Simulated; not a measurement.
hypothetical SiC (space group P6_422)

```yaml
crystal:
  lattice:
    - [3.06571, 0.00000, 0.00000]
    - [-1.53286, 2.65499, 0.00000]
    - [0.00000, 0.00000, 7.03102]
  atoms:
    - { symbol: Si, position: [0.00000, 0.50000, 0.33333] }
    - { symbol: Si, position: [0.50000, 0.50000, 0.66667] }
    - { symbol: Si, position: [0.50000, 0.00000, 0.00000] }
    - { symbol: C, position: [0.00000, 0.50000, 0.83333] }
    - { symbol: C, position: [0.50000, 0.50000, 0.16667] }
    - { symbol: C, position: [0.50000, 0.00000, 0.50000] }
```

The volume is varied about the relaxed value V₀ at fixed cell shape. Symmetry pins the atoms to their sites.

Method: PBEsol (plane waves to 420 eV, PAW, scalar-relativistic). k mesh 12×12×5 (Γ-centred), Fermi-Dirac smearing 0.05 eV. The energy includes the smearing's −TS. Compression counts positive. With the shape held, the modulus is that of even scaling; a crystal free to change shape is softer. SiC was placed on the given prototype; in this space group it isn't among the measured cells at hand, so it is a hypothetical phase, unless it forms under other conditions; the measured ambient cells at hand have space group No. 186 or 216. SiC was relaxed with its symmetry unable to fall. The relaxation of SiC began in P3_121 and ended in this group. ΔE is measured from the relaxed starting cell.

```json
[
 {"V (Å³/atom)": "8.584", "ΔE (meV/atom)": "83.3"},
 {"V (Å³/atom)": "8.823", "ΔE (meV/atom)": "44.8"},
 {"V (Å³/atom)": "9.061", "ΔE (meV/atom)": "19.1"},
 {"V (Å³/atom)": "9.300", "ΔE (meV/atom)": "4.6"},
 {"V (Å³/atom)": "9.538", "ΔE (meV/atom)": "0.0"},
 {"V (Å³/atom)": "9.777", "ΔE (meV/atom)": "4.2"},
 {"V (Å³/atom)": "10.015", "ΔE (meV/atom)": "16.1"},
 {"V (Å³/atom)": "10.253", "ΔE (meV/atom)": "34.8"},
 {"V (Å³/atom)": "10.492", "ΔE (meV/atom)": "withheld"}
]
```

Q: Fit a third-order Birch-Murnaghan form (E₀, V₀, B₀, B₀′ free) to the given rows and predict ΔE at V = 10.492.

A: Least squares on the 8 given rows: ΔE = E₀ + (9V₀B₀/16)·y²·[2 + (B₀′ − 4)y], y = (V₀/V)^(2/3) − 1, with V₀ = 9.539 Å³/atom, B₀ = 234.9 GPa (160.2 GPa = 1 eV/Å³; the term in eV is multiplied by 1000), B₀′ = 3.93, E₀ = 0.01 meV/atom; root-mean-square residual 0.01 meV/atom. At 10.492 the fit gives 59.7 meV/atom; the calculation gives 59.5 meV/atom, so the extrapolation is off by 0.2 (+0.3 %). For the pressure the fit gives -18.6 GPa against the computed -18.4 GPa.

(A scan under strain: stresses follow from slopes of the energy per volume, elastic moduli from its curvatures.)
